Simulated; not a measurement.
P started on a C site in zincblende SiC, 64 atoms, charge −1

Level of theory: DFT, PBEsol, PAW, plane waves.

The input as it was run:

```yaml
crystal:
  lattice:
    - [8.713706, 0.000000, 0.000000]
    - [0.000000, 8.713706, 0.000000]
    - [0.000000, 0.000000, 8.713706]
  atoms:
    - { symbol: Si, position: [0.003085, 0.000625, 0.997267] }
    - { symbol: Si, position: [0.996834, 0.001183, 0.498573] }
    - { symbol: Si, position: [0.001465, 0.497779, 0.002207] }
    - { symbol: Si, position: [0.996702, 0.500615, 0.500239] }
    - { symbol: Si, position: [0.498409, 0.003736, 0.002287] }
    - { symbol: Si, position: [0.495979, 0.997952, 0.497444] }
    - { symbol: Si, position: [0.497246, 0.501055, 0.001727] }
    - { symbol: Si, position: [0.505195, 0.499979, 0.501722] }
    - { symbol: Si, position: [0.251130, 0.247184, 0.000469] }
    - { symbol: Si, position: [0.253477, 0.250225, 0.503683] }
    - { symbol: Si, position: [0.252070, 0.752817, 0.999799] }
    - { symbol: Si, position: [0.248842, 0.749560, 0.501239] }
    - { symbol: Si, position: [0.748844, 0.247961, 0.997718] }
    - { symbol: Si, position: [0.751931, 0.246443, 0.503842] }
    - { symbol: Si, position: [0.749015, 0.751244, 0.001812] }
    - { symbol: Si, position: [0.750211, 0.748958, 0.501600] }
    - { symbol: Si, position: [0.250809, 0.999758, 0.247620] }
    - { symbol: Si, position: [0.249252, 0.001154, 0.746902] }
    - { symbol: Si, position: [0.247986, 0.500403, 0.250725] }
    - { symbol: Si, position: [0.251182, 0.502147, 0.751089] }
    - { symbol: Si, position: [0.750512, 0.993930, 0.252676] }
    - { symbol: Si, position: [0.749496, 0.999724, 0.748986] }
    - { symbol: Si, position: [0.752210, 0.502318, 0.249613] }
    - { symbol: Si, position: [0.746784, 0.501318, 0.750396] }
    - { symbol: Si, position: [0.997604, 0.250040, 0.249270] }
    - { symbol: Si, position: [0.998513, 0.247134, 0.751749] }
    - { symbol: Si, position: [0.998617, 0.753172, 0.249576] }
    - { symbol: Si, position: [0.998094, 0.753009, 0.749356] }
    - { symbol: Si, position: [0.502714, 0.248735, 0.250502] }
    - { symbol: Si, position: [0.502039, 0.249078, 0.751380] }
    - { symbol: Si, position: [0.500683, 0.752300, 0.248549] }
    - { symbol: Si, position: [0.503936, 0.752226, 0.751882] }
    - { symbol: C, position: [0.125093, 0.125158, 0.122372] }
    - { symbol: C, position: [0.125506, 0.123755, 0.631644] }
    - { symbol: C, position: [0.128502, 0.626046, 0.126107] }
    - { symbol: C, position: [0.124936, 0.619502, 0.625101] }
    - { symbol: C, position: [0.628987, 0.121867, 0.125840] }
    - { symbol: C, position: [0.629238, 0.123829, 0.623196] }
    - { symbol: C, position: [0.624381, 0.626044, 0.125740] }
    - { symbol: C, position: [0.375106, 0.377422, 0.123921] }
    - { symbol: C, position: [0.374582, 0.373050, 0.623856] }
    - { symbol: C, position: [0.375226, 0.871302, 0.126001] }
    - { symbol: C, position: [0.375503, 0.877176, 0.621622] }
    - { symbol: C, position: [0.880652, 0.381178, 0.126705] }
    - { symbol: C, position: [0.874030, 0.374730, 0.626097] }
    - { symbol: C, position: [0.879188, 0.872022, 0.123827] }
    - { symbol: C, position: [0.871547, 0.872829, 0.623877] }
    - { symbol: C, position: [0.372068, 0.120481, 0.374853] }
    - { symbol: C, position: [0.377719, 0.125304, 0.872611] }
    - { symbol: C, position: [0.376032, 0.623080, 0.374109] }
    - { symbol: C, position: [0.378002, 0.622194, 0.877149] }
    - { symbol: C, position: [0.878281, 0.124108, 0.375115] }
    - { symbol: C, position: [0.872803, 0.124401, 0.873753] }
    - { symbol: C, position: [0.874020, 0.625171, 0.374918] }
    - { symbol: C, position: [0.874635, 0.624250, 0.875389] }
    - { symbol: C, position: [0.126816, 0.374251, 0.375379] }
    - { symbol: C, position: [0.122904, 0.373490, 0.875019] }
    - { symbol: C, position: [0.124599, 0.874933, 0.376879] }
    - { symbol: C, position: [0.124405, 0.874527, 0.871745] }
    - { symbol: C, position: [0.626172, 0.378159, 0.375311] }
    - { symbol: C, position: [0.626074, 0.376823, 0.875195] }
    - { symbol: C, position: [0.628251, 0.873216, 0.382396] }
    - { symbol: C, position: [0.618706, 0.876906, 0.877635] }
    - { symbol: P, position: [0.625069, 0.624684, 0.625049] }
  symmetry: { detect: false }
kpoints:
  mp_grid: { grid: [1, 1, 1], shift: [0.25, 0.25, 0.25] }
hamiltonian:
  xc: pbesol
total_charge: -1
scf:
  occupations: { method: fermi_dirac, width: 0.01 }
relax:
  f_tol: 0.03
  max_steps: 80
  escape_saddle: false
  adjacent_minimum: "off"
output:
  forces: true
  eigenvalues: true
  populations: true
  charged_corrections: { epsilon: 9.7 }
```

Started with:

```sh
dft run in.yaml --threads 4 --pin off --max-ram 42750MiB --runs-dir r --events-out ev --progress --plain --backend cuda --devices 0, --max-vram 37GiB
```

Output (machine lines and repeated set-up lines are left out; […] marks rows cut from tables):

```
Pseudopotentials: kind: paw
Functional definition: PBEsol
  exchange = pbesol_x
  correlation = pbesol_c
Crystal: 64 atoms, lattice volume = 661.620 Å³
Basis set: ecut = 420 eV, 13037 PW (Γ), exchange–correlation on 120×120×120 points (8 copies of the dense FFT grid, shifted against one another)
Bands: 193, of which v1, the nominal top of the filled ones, is band 129 counted from 1 (128 counted from 0)
Symmetry: 1 space group operations
k-points: 1
Non-local potential: Si, projectors of the file, l = 0: 2, l = 1: 2, l = 2: 2
Non-local potential: C, projectors of the file, l = 0: 2, l = 1: 2, l = 2: 1
Non-local potential: P, projectors of the file, l = 0: 2, l = 1: 2, l = 2: 2
PAW form: soft (Blöchl's): semilocal exchange-correlation on the pseudo side does not see the compensation charge
PAW frozen core: Si, regenerated for the run's functional, and the local potential with it (the file was generated under x = pbe(κ = 0.804, μ = 0.2195149727645171), c = pbe(β = 0.06672455060314922))
PAW frozen core: C, regenerated for the run's functional, and the local potential with it (the file was generated under x = pbe(κ = 0.804, μ = 0.2195149727645171), c = pbe(β = 0.06672455060314922))
PAW frozen core: P, regenerated for the run's functional, and the local potential with it (the file was generated under x = pbe(κ = 0.804, μ = 0.2195149727645171), c = pbe(β = 0.06672455060314922))
PAW one-centre angular grid: Si, 110 points (default); XC on 64 Gauss nodes
[…]
Initial density: superposition of atomic densities (neutral atoms scaled as one to the charged cell's electrons: chi_scale 0, normalization atom), corrected by the library's trained network
Initial wavefunctions: pseudopotential atomic-orbital guess
Functional: x = pbesol(κ = 0.804, μ = 0.12345679012345678), c = pbesol(β = 0.046)
SCF iter   1: F=—  HF=-28272.372753 eV  |F-HF|=—  |Δ(HF+E_count)|=         —  Δρ=1.27e-2  dr2=1.38e0  ethr=1.77e-3  ⟨swp⟩=7.0  Hψ=986  notcnv=0  defer=31
[…]
SCF iter   2: F=—  HF=-28271.989433 eV  |F-HF|=—  |Δ(HF+E_count)|=   3.83e-1  Δρ=4.18e-3  dr2=1.46e-1  ethr=5.34e-4  ⟨swp⟩=3.0  Hψ=349  notcnv=0  defer=59
[…]
SCF 1 converged in 8 iterations: F = -28271.950262 eV  dr2 = 4.00e-6
[…]
relax step   1: F+E_penalty+E_count = -28271.95026187 eV  Δ(F+E_penalty+E_count) = +0.000e0 eV  max|allowed force component| = 7.334e0 eV/Å  Δτ_max = 0.0000 Å  (8 SCF iters, dr2 threshold 2.25e-5 eV, accepted)
Initial density: handed on by an earlier stage of this run
Initial wavefunctions: those handed on with the density
[…]
[…]
preconditioner: auto → Kerker (q_TF=auto, 2.332 Å⁻¹)  [metal: Δε(μ)=0.017 eV  Ē_g=11.866 eV  σ=0.010 eV  W_gap=0.39  n_scr=146 (ndim 8)  ℏωp=23.2 eV  f_vac=0.000  D(μ)=89.51/eV (n_scr^D=1356)]
[…]
SCF 2 converged in 7 iterations: F = -28277.020302 eV  dr2 = 6.29e-5
  greatest PAW one-centre occupation: 0.802 electrons in one spin orbital (limit 2), on the P atom at site 63 (counted from 0), in its partial waves of l = 0
relax step   2: F+E_penalty+E_count = -28277.02030242 eV  Δ(F+E_penalty+E_count) = -5.070e0 eV  max|allowed force component| = 2.278e0 eV/Å  Δτ_max = 0.1966 Å  (7 SCF iters, dr2 threshold 1.00e-4 eV, accepted)
[…]
preconditioner: auto → Resta (q_TF=auto, 2.332 Å⁻¹)  ε∞=4.8  [insulator: Δε(μ)=0.389 eV  Ē_g=11.868 eV  σ=0.010 eV  W_gap=1.00  n_scr=146 (ndim 8)  ℏωp=23.2 eV  f_vac=0.000  D(μ)=0.00/eV (n_scr^D=0)  ε∞_Penn≈4.8]
[…]
SCF 3 converged in 5 iterations: F = -28278.074638 eV  dr2 = 1.29e-5
  greatest PAW one-centre occupation: 0.793 electrons in one spin orbital (limit 2), on the P atom at site 63 (counted from 0), in its partial waves of l = 0
relax step   3: F+E_penalty+E_count = -28278.07463804 eV  Δ(F+E_penalty+E_count) = -1.054e0 eV  max|allowed force component| = 4.369e-1 eV/Å  Δτ_max = 0.1428 Å  (5 SCF iters, dr2 threshold 1.00e-4 eV, accepted)
[…]
preconditioner: auto → Resta (q_TF=auto, 2.332 Å⁻¹)  ε∞=4.8  [insulator: Δε(μ)=0.362 eV  Ē_g=11.865 eV  σ=0.010 eV  W_gap=1.00  n_scr=146 (ndim 8)  ℏωp=23.2 eV  f_vac=0.000  D(μ)=0.00/eV (n_scr^D=0)  ε∞_Penn≈4.8]
[…]
SCF 4 converged in 4 iterations: F = -28278.135758 eV  dr2 = 7.76e-6
  greatest PAW one-centre occupation: 0.794 electrons in one spin orbital (limit 2), on the P atom at site 63 (counted from 0), in its partial waves of l = 0
relax step   4: F+E_penalty+E_count = -28278.13575809 eV  Δ(F+E_penalty+E_count) = -6.112e-2 eV  max|allowed force component| = 1.042e-1 eV/Å  Δτ_max = 0.0263 Å  (4 SCF iters, dr2 threshold 1.19e-5 eV, accepted)
[…]
preconditioner: auto → Resta (q_TF=auto, 2.332 Å⁻¹)  ε∞=4.8  [insulator: Δε(μ)=0.354 eV  Ē_g=11.863 eV  σ=0.010 eV  W_gap=1.00  n_scr=146 (ndim 8)  ℏωp=23.2 eV  f_vac=0.000  D(μ)=0.00/eV (n_scr^D=0)  ε∞_Penn≈4.8]
[…]
SCF iter   4: F=—  HF=-28278.138374 eV  |F-HF|=—  |Δ(HF+E_count)|=   6.51e-4  Δρ=8.27e-6  dr2=4.68e-7  ethr=4.16e-9  ⟨swp⟩=2.0  Hψ=234  notcnv=0  defer=56
SCF iter   5: F=-28278.138374 eV  HF=-28278.138374 eV  |F-HF|=4.07e-9  |Δ(HF+E_count)|=   2.54e-8  Δρ=1.95e-6  dr2=2.13e-8  ethr=3.88e-11  ⟨swp⟩=11.0  Hψ=986  notcnv=0
SCF 5 converged in 5 iterations: F = -28278.138374 eV  dr2 = 2.13e-8
relax step   5: F+E_penalty+E_count = -28278.13837424 eV  Δ(F+E_penalty+E_count) = -2.616e-3 eV  max|allowed force component| = 1.700e-2 eV/Å  Δτ_max = 0.0048 Å  (5 SCF iters, accepted)
SCF converged after 5 iterations
Free energy (F): -28278.138374 eV
Harris-Foulkes:  -28278.138374 eV  (|F-HF|=4.07e-9)
Internal energy: -28278.138374 eV  (E = F + TS)
E sigma→0 (E₀):  -28278.138374 eV
Entropy (-TS):   -0.000000 eV (-0.000 meV/atom)
Fermi energy:    11.563191 eV
--- Per-component energies (eV) ---
  E_band       = 945.235797
  E_kinetic    = 4352.361651
  E_local      = -3267.123193  (includes V_loc(G=0)·N_el)
  E_nonlocal   = 1681.176993
  E_hartree    = 999.991954
  E_xc         = -3381.410907
  E_vxc        = -3520.193812  (∫ρ·V_xc dr)
  E_paw        = -19480.193460  (= ΣΔE_a)
  E_vpaw       = -300.966691  (= ΣTr[D̂ρ^β])
  E_aug_tail   = 0.000372  (compensation charges beyond the density's cutoff)
  E_ewald      = -9184.651937
  E_core_change = 1.710153  (= ΣΔE_core)
  E_smearing   = -0.000000  (= −TS)
  E_closure    = -0.000000  (closes the sum)
  E_deformation_potential = -18.270289  (in the stress; not in F)
  Σ components = -28278.138374   (vs F -28278.138374, Δ=0.00e0)
--- Forces (eV/Å), atoms counted from 1 ---
  atom   1  Si    -0.00062440    -0.00590073    -0.00604526
  atom   2  Si     0.00417843     0.00133699    -0.00150072
  atom   3  Si     0.00514169    -0.00060168     0.00208482
  atom   4  Si     0.00397939    -0.00624382    -0.00602735
  atom   5  Si    -0.01178495     0.00021205     0.00038391
  atom   6  Si    -0.00311314     0.00083987    -0.00159816
  atom   7  Si    -0.00146680    -0.00237158    -0.00175939
  atom   8  Si    -0.00361316    -0.00024182    -0.00404484
  atom   9  Si    -0.00159936     0.00839520    -0.00836154
  atom  10  Si    -0.00383950     0.00692028    -0.00829694
  atom  11  Si     0.00015873     0.00912689    -0.00803169
  atom  12  Si    -0.00082089     0.00783512    -0.00752547
  atom  13  Si     0.00935236     0.00939204     0.00266015
  atom  14  Si     0.00561823     0.00842303    -0.01190765
  atom  15  Si     0.00806661     0.00751645    -0.00695581
  atom  16  Si     0.00173555     0.01074463    -0.01569752
  atom  17  Si    -0.00189690    -0.00699167     0.00828907
  atom  18  Si     0.00308483    -0.00358118     0.01232345
  atom  19  Si     0.00210783    -0.00795345     0.00372041
  atom  20  Si    -0.00101879    -0.00972065     0.00655036
  atom  21  Si     0.01228431    -0.00200761     0.00415192
  atom  22  Si     0.00785532    -0.00614405     0.00859802
  atom  23  Si     0.00700114    -0.00403993     0.00548723
  atom  24  Si     0.00322935    -0.00831806     0.00686021
  atom  25  Si     0.00021424     0.00606347     0.00707810
  atom  26  Si    -0.00506904     0.00459487     0.00473702
  atom  27  Si    -0.00116387     0.00462117     0.00306221
  atom  28  Si    -0.00273605     0.00407521     0.00450359
  atom  29  Si    -0.01700063     0.00629669     0.00286231
  atom  30  Si    -0.01035012     0.00737313     0.00061459
  atom  31  Si    -0.01152414     0.00318365     0.00869684
  atom  32  Si    -0.01675015     0.00710319     0.00866498
  atom  33  C      0.00159703     0.00110718     0.00230100
  atom  34  C     -0.00205364    -0.00255245    -0.00743369
  atom  35  C     -0.00402026    -0.00098812    -0.00197523
  atom  36  C      0.00042188     0.00302109     0.00124132
  atom  37  C      0.00116062    -0.00192819    -0.00386116
  atom  38  C     -0.00299831    -0.00189820     0.00148158
  atom  39  C     -0.00030783    -0.00163076     0.00015956
  atom  40  C      0.00358715    -0.00388008     0.00629835
  atom  41  C      0.00432114    -0.00216930     0.00459346
  atom  42  C      0.00369738     0.00053926    -0.00337177
  atom  43  C      0.00590448    -0.00518676    -0.00203017
  atom  44  C     -0.00667537    -0.00683013    -0.00705823
  atom  45  C     -0.00142067    -0.00029964     0.00110985
  atom  46  C     -0.00305093     0.00176973     0.00193607
  atom  47  C     -0.00187825    -0.00154169     0.00281949
  atom  48  C      0.00620699     0.00275610    -0.00008886
  atom  49  C      0.00174417    -0.00326684    -0.00040491
  atom  50  C      0.00382926     0.00009638     0.00054965
  atom  51  C      0.00740120    -0.00080500    -0.00403522
  atom  52  C     -0.00562672    -0.00320921    -0.00026436
  atom  53  C      0.00026317    -0.00047128    -0.00238101
  atom  54  C     -0.00268513    -0.00391663     0.00593800
  atom  55  C     -0.00418440    -0.00109763    -0.00123313
  atom  56  C      0.00137376    -0.00035860     0.00242663
  atom  57  C      0.00469068    -0.00018040    -0.00240130
  atom  58  C      0.00296168    -0.00281004    -0.00067084
  atom  59  C      0.00182535    -0.00023308    -0.00044814
  atom  60  C      0.00240927    -0.00315949     0.00467332
  atom  61  C     -0.00162815     0.00587475    -0.00935902
  atom  62  C     -0.00260620    -0.00839239     0.00681653
  atom  63  C      0.00472588    -0.00507385    -0.00699564
  atom  64  P      0.00136818    -0.00318701    -0.00190679
  max |Σ_I F_I| component: 3.54e-5 eV/Å
--- Charged-cell corrections in eV (Makov–Payne, q = -1.000 e, ε = 9.700) ---
  F (periodic)     = -28278.138374  (uncorrected; the corrections below are reported, never added to it)
  E_corr1          = +0.241686  (monopole, q²α_M/2εL)
  F Makov-Payne    = -28277.896688  (F + E_corr1; no measured alignment; for a localised charge, not one spread in a band: unchecked)
--- Band table (eV) ---
  k-point 0: bands = ["-5.6414", "-4.8550", "-4.8549", "-4.8100", "-4.0874", "-4.0873", "-4.0398", "-3.3940", "-3.3169", "-3.3168", "-3.2332", "-2.7058", "-2.6779", "-2.6779", "-2.6132", "-2.6132", "-2.5329", "-2.3010", "-2.3003", "-2.1288", "-1.6527", "-1.6526", "-1.5543", "-1.3865", "-1.3861", "-1.2035", "-1.1341", "-1.1190", "-1.1187", "-1.0301", "-1.0298", "-0.8321", "1.1927", "1.4078", "1.408 …
--- Relaxed structure (5 steps of the walk, 5 accepted, 0 SCFs on fresh bases) ---
  F+E_penalty+E_count = -28278.13837424 eV   max|allowed force component| = 1.700e-2 eV/Å
  atoms:
    - { symbol: Si, position: [-0.0006192092913962477, -0.0011299216005520208, 0.9994074388746244] }
    - { symbol: Si, position: [1.0016451333755196, 0.0011332902727303577, 0.498601826525465] }
    - { symbol: Si, position: [0.0016354811205246743, 0.4980642155057188, 0.001658995730585736] }
    - { symbol: Si, position: [1.0005120910180818, 0.49867327630125785, 0.4991910910476856] }
    - { symbol: Si, position: [0.4986325980925217, 0.0011321828309324355, 0.0016781976686584762] }
    - { symbol: Si, position: [0.4991861042598026, 0.9999963585752198, 0.4991748361532988] }
    - { symbol: Si, position: [0.49916640719508554, 0.4986542414940569, 0.000550802468347744] }
    - { symbol: Si, position: [0.4817782835134727, 0.4812404425159464, 0.48178483753032453] }
    - { symbol: Si, position: [0.2508778075159704, 0.2502998221806435, -0.0007432791914796383] }
    - { symbol: Si, position: [0.24873181605289832, 0.24815435444190748, 0.4985322675474987] }
    - { symbol: Si, position: [0.24876962565059763, 0.7509629230465216, 1.0014174650657164] }
    - { symbol: Si, position: [0.25004041576709973, 0.7506651158280868, 0.49893884588939363] }
    - { symbol: Si, position: [0.7515166397378447, 0.24819696735046173, 1.0013829755399783] }
    - { symbol: Si, position: [0.7512126929791725, 0.24947567047545038, 0.49896136660571233] }
    - { symbol: Si, position: [0.7512923589398716, 0.7507588674537936, 0.00011559184227024216] }
    - { symbol: Si, position: [0.7691432185656221, 0.7685622823114542, 0.48112694997114697] }
    - { symbol: Si, position: [0.25086980861555086, 0.9987163516154145, 0.25083021562827484] }
    - { symbol: Si, position: [0.24875983985688793, 0.0008394842456725345, 0.7515006707458881] }
    - { symbol: Si, position: [0.24870919778066342, 0.4979808826380648, 0.2487191194847731] }
    - { symbol: Si, position: [0.2500327659304317, 0.4984163457627902, 0.7512099382337906] }
    - { symbol: Si, position: [0.7515084823207913, 1.00083463298493, 0.24876986509763482] }
    - { symbol: Si, position: [0.7512864751191358, 0.9995767589085183, 0.7512888077717786] }
    - { symbol: Si, position: [0.7511979163383142, 0.4984056145465338, 0.25001221872715373] }
    - { symbol: Si, position: [0.7691507219694155, 0.4805200545676367, 0.769169349542728] }
    - { symbol: Si, position: [0.9992274720923021, 0.2503200685486424, 0.25084486937804173] }
    - { symbol: Si, position: [1.0013807503279992, 0.24823700888215156, 0.7515358556333028] }
    - { symbol: Si, position: [1.0013758763874239, 0.7509960923034765, 0.24876560255980817] }
    - { symbol: Si, position: [1.0001071819907184, 0.7507826671049581, 0.7513127365266479] }
    - { symbol: Si, position: [0.49855772621993233, 0.24817111106653733, 0.24871785908885274] }
    - { symbol: Si, position: [0.49895872112019873, 0.249475779371999, 0.7512457124969] }
    - { symbol: Si, position: [0.4989761485750844, 0.7506894585584644, 0.2500056811298248] }
    - { symbol: Si, position: [0.4811121084811071, 0.7686018290232465, 0.7691338741579565] }
    - { symbol: C, position: [0.1253960853929324, 0.1248685132365524, 0.1253941429036172] }
    - { symbol: C, position: [0.12544102812325714, 0.124915578688778, 0.6255399140565704] }
    - { symbol: C, position: [0.12544711112976834, 0.624959623075803, 0.12546087926574984] }
    - { symbol: C, position: [0.12545154912612413, 0.6249537215001378, 0.625490156659542] }
    - { symbol: C, position: [0.6255030501546538, 0.12490397051526587, 0.1254734629498749] }
    - { symbol: C, position: [0.6255011915645184, 0.12493060196400407, 0.6254880248217776] }
    - { symbol: C, position: [0.6254931656635463, 0.6249658739692299, 0.1254488746527514] }
    - { symbol: C, position: [0.375142877047994, 0.3746243155898984, 0.12529532584845218] }
    - { symbol: C, position: [0.37144793820741184, 0.3709166324154913, 0.6263691115748143] }
    - { symbol: C, position: [0.37510144308884125, 0.8751818182243992, 0.12573196764659478] }
    - { symbol: C, position: [0.3715509969220678, 0.8791004876211731, 0.6245186310278926] }
    - { symbol: C, position: [0.8757306879906539, 0.37459235335136415, 0.12575001762262508] }
    - { symbol: C, position: [0.8796174056110855, 0.3710316001691629, 0.6245103302285278] }
    - { symbol: C, position: [0.8757667419660433, 0.8752228975766374, 0.12531736728761994] }
    - { symbol: C, position: [0.8793856283512281, 0.8788576036612622, 0.6264465757331985] }
    - { symbol: C, position: [0.37513587262893666, 0.12475817112138249, 0.3751429457412974] }
    - { symbol: C, position: [0.37510321735921187, 0.12517799646473704, 0.8757248869974141] }
    - { symbol: C, position: [0.3714560166141492, 0.6258435317111282, 0.37144138182199926] }
    - { symbol: C, position: [0.3715376919426504, 0.623988357745477, 0.8796340571106298] }
    - { symbol: C, position: [0.8757328413592848, 0.12519995984809487, 0.37509997204205164] }
    - { symbol: C, position: [0.8757523746592213, 0.1247854059131129, 0.8757705676510583] }
    - { symbol: C, position: [0.879615973543779, 0.6239972016096663, 0.37153154836707586] }
    - { symbol: C, position: [0.8793925221279247, 0.625930334167543, 0.879389213287675] }
    - { symbol: C, position: [0.12529635011696713, 0.3746107800238033, 0.37515678687227155] }
    - { symbol: C, position: [0.12570396822726812, 0.3745671165635744, 0.8757394475220873] }
    - { symbol: C, position: [0.12571036115864742, 0.8752049673078658, 0.37510576762496767] }
    - { symbol: C, position: [0.1253239193244428, 0.8752303882488905, 0.8757838560237611] }
    - { symbol: C, position: [0.6263724308010581, 0.3709329156369222, 0.37144292254398226] }
    - { symbol: C, position: [0.6245159901986295, 0.37099610775691577, 0.8796895655883974] }
    - { symbol: C, position: [0.6245403780398324, 0.8791053522155815, 0.37155507237749624] }
    - { symbol: C, position: [0.6264372734602851, 0.8788780471221161, 0.8794223456556448] }
    - { symbol: P, position: [0.6255622604789391, 0.6250135458713636, 0.62560229502] }
--- Löwdin populations: 64 sites ---
  site symbol       q [e]
     0     Si      2.9859
     1     Si      2.9825
[…]
    62      C      4.9703
    63      P      5.1066
  spilling = 0.010860 (of n_electrons = 258.000000)
```

Absolute energies hang on the potentials; compare differences alone.

One k point and one spin start were run, so the state needn't be the lowest, and an added charge can sit in a band of the host.

Time: 8.7 s of wall time on one NVIDIA H100 with 4 processor threads, on a host shared with other runs; peak host memory 1.4 GiB.
